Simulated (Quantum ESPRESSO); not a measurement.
**Quadrupole interaction in Ba(NO3)2**

```yaml
crystal:
  lattice:
    - [8.15314, 0.00000, 0.00000]
    - [0.00000, 8.15314, 0.00000]
    - [0.00000, 0.00000, 8.15314]
  atoms:
    - { symbol: Ba, position: [0.00000, 0.50000, 0.50000] }
    - { symbol: Ba, position: [0.50000, 0.50000, 0.00000] }
    - { symbol: Ba, position: [0.50000, 0.00000, 0.50000] }
    - { symbol: Ba, position: [0.00000, 0.00000, 0.00000] }
    - { symbol: N, position: [0.34432, 0.34432, 0.34432] }
    - { symbol: N, position: [0.65568, 0.65568, 0.65568] }
    - { symbol: N, position: [0.15568, 0.65568, 0.84432] }
    - { symbol: N, position: [0.84432, 0.34432, 0.15568] }
    - { symbol: N, position: [0.84432, 0.15568, 0.65568] }
    - { symbol: N, position: [0.15568, 0.84432, 0.34432] }
    - { symbol: N, position: [0.65568, 0.84432, 0.15568] }
    - { symbol: N, position: [0.34432, 0.15568, 0.84432] }
    - { symbol: O, position: [0.77862, 0.28385, 0.02939] }
    - { symbol: O, position: [0.22138, 0.71615, 0.97061] }
    - { symbol: O, position: [0.72138, 0.71615, 0.52939] }
    - { symbol: O, position: [0.27862, 0.28385, 0.47061] }
    - { symbol: O, position: [0.27862, 0.21615, 0.97061] }
    - { symbol: O, position: [0.72138, 0.78385, 0.02939] }
    - { symbol: O, position: [0.22138, 0.78385, 0.47061] }
    - { symbol: O, position: [0.77862, 0.21615, 0.52939] }
    - { symbol: O, position: [0.02939, 0.77862, 0.28385] }
    - { symbol: O, position: [0.97061, 0.22138, 0.71615] }
    - { symbol: O, position: [0.52939, 0.72138, 0.71615] }
    - { symbol: O, position: [0.47061, 0.27862, 0.28385] }
    - { symbol: O, position: [0.97061, 0.27862, 0.21615] }
    - { symbol: O, position: [0.02939, 0.72138, 0.78385] }
    - { symbol: O, position: [0.47061, 0.22138, 0.78385] }
    - { symbol: O, position: [0.52939, 0.77862, 0.21615] }
    - { symbol: O, position: [0.28385, 0.02939, 0.77862] }
    - { symbol: O, position: [0.71615, 0.97061, 0.22138] }
    - { symbol: O, position: [0.71615, 0.52939, 0.72138] }
    - { symbol: O, position: [0.28385, 0.47061, 0.27862] }
    - { symbol: O, position: [0.21615, 0.97061, 0.27862] }
    - { symbol: O, position: [0.78385, 0.02939, 0.72138] }
    - { symbol: O, position: [0.78385, 0.47061, 0.22138] }
    - { symbol: O, position: [0.21615, 0.52939, 0.77862] }
```
The geometry is a computed Materials Project entry, not a measured one. It is Ba(NO3)2 in Pa-3; whether this form has been observed was not checked. Stability against distortions was not tested.

Computed: field gradients by PBE PAW (JTH datasets; density from pw.x of a modified build of Quantum ESPRESSO, gradients reconstructed from it by a script), 25 Ha, k-mesh 3×3×3 through Γ.

| site | site symmetry | Vzz (a.u.) | η_Q | ∣C_Q∣ (MHz) |
|---|---|---|---|---|
| Ba (atoms 1, 2, 3, 4) | -3 | -0.109 | 0.00 | 6.27 (¹³⁷Ba) |
| N (atoms 5, 6, 7, 8, 9, 10, …) | 3 | -0.036 | 0.00 | 0.17 (¹⁴N) |
| O (atoms 13, 14, 15, 16, 17, 18, …) | 1 | 2.166 | 0.72 | 13.0 (¹⁷O) |

Quadrupole moments taken as inputs (sizes, barn, from the tables of PySCF and pymatgen): ¹³⁷Ba 0.245, ¹⁴N 0.0204, ¹⁷O 0.0256.

Principal values are ordered |Vxx| ≤ |Vyy| ≤ |Vzz|, η = (Vxx − Vyy)/Vzz, and C_Q = eQVzz/h is given by its size. Cores are frozen. Against all-electron runs on small test molecules, this scheme's |Vzz| missed by under 1 % on N, −2 to +6 % on O. Ba had no test against all-electron runs. Spin–orbit coupling is left out, a limit on Ba. Static lattice: thermal averaging is not included.
